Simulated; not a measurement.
Input:

Input:
```yaml
crystal:
  lattice:
    - [0.0, 2.1339437308, 2.1339437308]
    - [2.1339437308, 0.0, 2.1339437308]
    - [2.1339437308, 2.1339437308, 0.0]
  atoms:
    - { symbol: N, position: [0.0, 0.0, 0.0] }
    - { symbol: Ga, position: [0.5, 0.5, 0.5] }
kpoints:
  mp_grid: { grid: [11, 11, 11] }
basis: { xc_grid: 2 }
hamiltonian:
  xc: pbe
  pseudopotentials: { kind: paw }
scf:
  occupations: { method: gaussian, width: 0.01 }
relax:
  f_tol: 0.01
  max_steps: 60
  cell: { stress_tol: 0.03 }
output: { eigenvalues: true }
```

Output (shortened):

```
Pseudopotential: N, paw, valence charge 5
Pseudopotential: Ga, paw, valence charge 13
Functional definition: PBE
Crystal: 2 atoms, lattice volume = 19.435 Å³
Basis set: ecut = 420 eV, 339 PW (Γ), exchange–correlation on 48×48×48 points (8 copies of the dense FFT grid, shifted against one another)
Bands: 13, of which v1, the nominal top of the filled ones, is band 9 counted from 1 (8 counted from 0)
Symmetry: 48 space group operations
Space group: Fm-3m (ITA 225), of the structure as read, at distance tolerance 2.7e-5 Å
k-points: 56 of 1331
SCF iter   1: F=—  HF=-4166.962869 eV  |F-HF|=—  |Δ(HF+E_count)|=         —  Δρ=2.39e-3  dr2=3.82e-4  ethr=1.77e-3  ⟨swp⟩=4.7  Hψ=3805  notcnv=0
preconditioner: auto → none
SCF iter   2: F=—  HF=-4166.962879 eV  |F-HF|=—  |Δ(HF+E_count)|=   9.82e-6  Δρ=1.19e-3  dr2=8.49e-5  ethr=2.12e-6  ⟨swp⟩=2.1  Hψ=1739  notcnv=0
SCF iter   3: F=—  HF=-4166.962931 eV  |F-HF|=—  |Δ(HF+E_count)|=   5.26e-5  Δρ=9.48e-5  dr2=6.87e-7  ethr=4.72e-7  ⟨swp⟩=2.1  Hψ=1232  notcnv=0
SCF iter   4: F=—  HF=-4166.962931 eV  |F-HF|=—  |Δ(HF+E_count)|=   9.02e-8  Δρ=3.19e-5  dr2=1.08e-7  ethr=3.82e-9  ⟨swp⟩=2.1  Hψ=1248  notcnv=0
iter 5 did not close the SCF: its close was put off for the readings that it lacked (scf_convergence_deferred on its scf_iter line)
SCF iter   5: F=-4166.962931 eV  HF=-4166.962931 eV  |F-HF|=1.76e-9  |Δ(HF+E_count)|=   8.91e-8  Δρ=9.51e-6  dr2=6.84e-9  ethr=6.00e-10  ⟨swp⟩=2.0  Hψ=1190  notcnv=0
SCF iter   6: F=-4166.962931 eV  HF=-4166.962931 eV  |F-HF|=1.33e-10  |Δ(HF+E_count)|=   3.38e-9  Δρ=1.24e-6  dr2=1.38e-10  ethr=3.80e-11  ⟨swp⟩=1.2  Hψ=2201  notcnv=0
SCF 1 converged in 6 iterations: F = -4166.962931 eV  dr2 = 1.38e-10
relax step   1: F+E_penalty+E_count = -4166.96293115 eV  Δ(F+E_penalty+E_count) = +0.000e0 eV  max|allowed force component| = 0.0 eV/Å  Δτ_max = 0.0000 Å  P = +0.043 GPa  Ω = 19.435 Å³  (6 SCF iters, dr2 threshold 1.00e-7 eV, accepted)
Crystal: 2 atoms, lattice volume = 19.437 Å³
iter 1 solved again at ethr=7.77e-10 eV; its pass at ethr=3.10e-3 eV (dr2=1.40e-7 eV) is discarded
SCF iter   1: F=—  HF=-4166.962922 eV  |F-HF|=—  |Δ(HF+E_count)|=         —  Δρ=2.67e-5  dr2=1.38e-7  ethr=7.77e-10  ⟨swp⟩=2.0  Hψ=4167  notcnv=0
preconditioner: auto → none
SCF iter   2: F=—  HF=-4166.962922 eV  |F-HF|=—  |Δ(HF+E_count)|=   4.47e-7  Δρ=1.01e-5  dr2=2.26e-8  ethr=7.67e-10  ⟨swp⟩=1.7  Hψ=842  notcnv=0
iter 3 did not close the SCF: its close was put off for the readings that it lacked (scf_convergence_deferred on its scf_iter line)
SCF iter   3: F=-4166.962922 eV  HF=-4166.962922 eV  |F-HF|=1.01e-9  |Δ(HF+E_count)|=   4.76e-9  Δρ=2.51e-6  dr2=4.95e-10  ethr=1.25e-10  ⟨swp⟩=2.3  Hψ=983  notcnv=0
iter 4 did not close the SCF: its close was put off for the readings that it lacked (scf_convergence_deferred on its scf_iter line)
SCF iter   4: F=-4166.962922 eV  HF=-4166.962922 eV  |F-HF|=9.09e-13  |Δ(HF+E_count)|=  3.99e-10  Δρ=7.47e-7  dr2=4.77e-11  ethr=2.75e-12  ⟨swp⟩=2.1  Hψ=1110  notcnv=0
iter 5 did not close the SCF: its close was put off for the readings that it lacked (scf_convergence_deferred on its scf_iter line)
SCF iter   5: F=-4166.962922 eV  HF=-4166.962922 eV  |F-HF|=0.00e0  |Δ(HF+E_count)|=  1.09e-11  Δρ=6.15e-8  dr2=3.19e-13  ethr=1.00e-12  ⟨swp⟩=1.0  Hψ=728  notcnv=0
SCF iter   6: F=-4166.962922 eV  HF=-4166.962922 eV  |F-HF|=1.82e-12  |Δ(HF+E_count)|=    0.00e0  Δρ=4.68e-9  dr2=1.19e-15  ethr=1.00e-12  ⟨swp⟩=1.0  Hψ=1683  notcnv=0
SCF 2 converged in 6 iterations: F = -4166.962922 eV  dr2 = 1.19e-15
relax step   2: F+E_penalty+E_count = -4166.96292183 eV  Δ(F+E_penalty+E_count) = +9.321e-6 eV  max|allowed force component| = 0.0 eV/Å  Δτ_max = 0.0000 Å  P = +0.015 GPa  Ω = 19.437 Å³  energy of the carried Pulay correction = -9.784e-6 eV  (6 SCF iters, dr2 …
Crystal: 2 atoms, lattice volume = 19.437 Å³
iter 1 solved again at ethr=7.91e-9 eV; its pass at ethr=3.10e-3 eV (dr2=1.42e-6 eV) is discarded
SCF iter   1: F=—  HF=-4166.962922 eV  |F-HF|=—  |Δ(HF+E_count)|=         —  Δρ=1.19e-7  dr2=1.70e-12  ethr=7.91e-9  ⟨swp⟩=3.1  Hψ=6018  notcnv=0
preconditioner: auto → none
iter 2 did not close the SCF: its close was put off for the readings that it lacked (scf_convergence_deferred on its scf_iter line)
SCF iter   2: F=-4166.962922 eV  HF=-4166.962922 eV  |F-HF|=9.09e-13  |Δ(HF+E_count)|=   4.16e-7  Δρ=7.84e-8  dr2=7.74e-13  ethr=1.00e-12  ⟨swp⟩=2.3  Hψ=1219  notcnv=0
iter 3 did not close the SCF: its close was put off for the readings that it lacked (scf_convergence_deferred on its scf_iter line)
SCF iter   3: F=-4166.962922 eV  HF=-4166.962922 eV  |F-HF|=0.00e0  |Δ(HF+E_count)|=    0.00e0  Δρ=4.59e-8  dr2=2.57e-13  ethr=1.00e-12  ⟨swp⟩=1.0  Hψ=728  notcnv=0
iter 4 did not close the SCF: its close was put off for the readings that it lacked (scf_convergence_deferred on its scf_iter line)
SCF iter   4: F=-4166.962922 eV  HF=-4166.962922 eV  |F-HF|=9.09e-13  |Δ(HF+E_count)|=  9.09e-13  Δρ=3.11e-8  dr2=1.17e-13  ethr=1.00e-12  ⟨swp⟩=1.0  Hψ=728  notcnv=0
iter 5 did not close the SCF: its close was put off for the readings that it lacked (scf_convergence_deferred on its scf_iter line)
SCF iter   5: F=-4166.962922 eV  HF=-4166.962922 eV  |F-HF|=0.00e0  |Δ(HF+E_count)|=    0.00e0  Δρ=1.03e-8  dr2=1.19e-14  ethr=1.00e-12  ⟨swp⟩=1.0  Hψ=728  notcnv=0
SCF iter   6: F=-4166.962922 eV  HF=-4166.962922 eV  |F-HF|=1.82e-12  |Δ(HF+E_count)|=    0.00e0  Δρ=1.42e-8  dr2=2.43e-14  ethr=1.00e-12  ⟨swp⟩=2.0  Hψ=2129  notcnv=0
SCF 3 converged in 6 iterations: F = -4166.962922 eV  dr2 = 2.43e-14
relax step   3: F+E_penalty+E_count = -4166.96292183 eV  Δ(F+E_penalty+E_count) = +3.638e-12 eV  max|allowed force component| = 0.0 eV/Å  Δτ_max = 0.0000 Å  P = +0.016 GPa  Ω = 19.437 Å³  stress off target by 1.61e-2 GPa  SCF on the basis re-selected at this …
basis re-selected at this cell: Δ(F+E_penalty+E_count) = +3.638e-12 eV, ΔP = +0.001 GPa vs the last step
the relaxation is at rest under the 48 symmetry operations that the run kept from its start: a minimum is not shown …
SCF converged after 6 iterations
Stability not checked: this state was not tested for a lower state beside it, because too few of the mixer's solves of this state at the end of the SCF gave a …
Free energy (F): -4166.962922 eV
Harris-Foulkes:  -4166.962922 eV  (|F-HF|=1.82e-12)
Internal energy: -4166.962922 eV  (E = F + TS)
E sigma→0 (E₀):  -4166.962922 eV
Fermi energy:    12.955781 eV
--- Per-component energies (eV) ---
  E_band       = 39.026201
  E_kinetic    = 246.952217
  E_local      = -1691.259947  (includes V_loc(G=0)·N_el)
  E_nonlocal   = 477.011590
  E_hartree    = 791.789941
  E_xc         = -128.146683
  E_vxc        = -133.514794  (∫ρ·V_xc dr)
  E_paw        = -2123.896541  (= ΣΔE_a)
  E_vpaw       = -443.742572  (= ΣTr[D̂ρ^β])
  E_aug_tail   = -0.000170  (compensation charges beyond the density's cutoff)
  E_ewald      = -1739.413329
  E_smearing   =  0.000000  (= −TS)
  E_closure    = 0.000000  (closes the sum)
  Σ components = -4166.962922   (vs F -4166.962922, Δ=0.00e0)
  [band-id]    e_kinetic+e_local+e_nonlocal+2·e_hartree+e_vxc+e_vpaw+e_augmentation_tail = 39.026206   (vs E_band 39.026201, Δ=4.73e-6)
--- Forces (eV/Å), atoms counted from 1 ---
  atom   1  N      0.00000000     0.00000000     0.00000000
  atom   2  Ga     0.00000000     0.00000000     0.00000000
  max |Σ_I F_I| component: 0.0 eV/Å
--- Stress (GPa, compression-positive) ---
        0.016078       0.000000       0.000000
        0.000000       0.016078       0.000000
        0.000000       0.000000       0.016078
  P = ⅓ Tr σ = 0.0161 GPa (0.161 kbar)
--- Band table (eV; the first three rows and the last of 56) ---
  k-point 0: bands = ["-4.3413", "-1.3938", "-1.3938", "-1.3938", "-1.3057", "-1.3057", "12.1853", "12.1853", "12.1853", "14.5685", "27.1229", "27.1229", "27.1229"]
  k-point 1: bands = ["-4.1855", "-1.3993", "-1.3860", "-1.3860", "-1.3157", "-1.3157", "11.1348", "12.2003", "12.2003", "15.4461", "24.9955", "26.4239", "26.4239"]
  k-point 2: bands = ["-3.7312", "-1.4134", "-1.3964", "-1.3964", "-1.3103", "-1.3103", "9.3388", "12.2495", "12.2495", "16.6678", "23.0170", "24.8785", "24.8785"]
  k-point 55: bands = ["-2.6533", "-1.4197", "-1.3648", "-1.3549", "-1.1432", "1.2777", "7.2027", "7.2883", "8.8724", "17.4291", "21.8141", "23.0398", "23.1680"]
--- Relaxed structure (2 steps of the walk, 2 accepted, 1 SCFs on fresh bases) ---
  F+E_penalty+E_count = -4166.96292183 eV   max|allowed force component| = 0.0 eV/Å   (the final SCF, on the basis selected at the relaxed cell)
  cell:  # Å, volume = 19.4373 Å³
    - [0.0, 2.1340363515194727, 2.1340363515194727]
    - [2.1340363515194727, 0.0, 2.1340363515194727]
    - [2.1340363515194727, 2.1340363515194727, 0.0]
  atoms:
    - { symbol: N, position: [0.0, 0.0, 0.0] }
    - { symbol: Ga, position: [0.49999999999999994, 0.49999999999999994, 0.49999999999999994] }
```

Cost: very roughly 2.9 core-seconds on shared cores.

This is a known high-pressure phase of the composition, computed here at zero pressure and temperature. The cell was relaxed with PBE under the symmetry of its start; whether a distortion lowers the energy is not shown. Scalar-relativistic: spin–orbit coupling is off unless named, which matters more the heavier the elements.

Potentials: the later of the program's two PAW sets.

The program is a plane-wave DFT code.
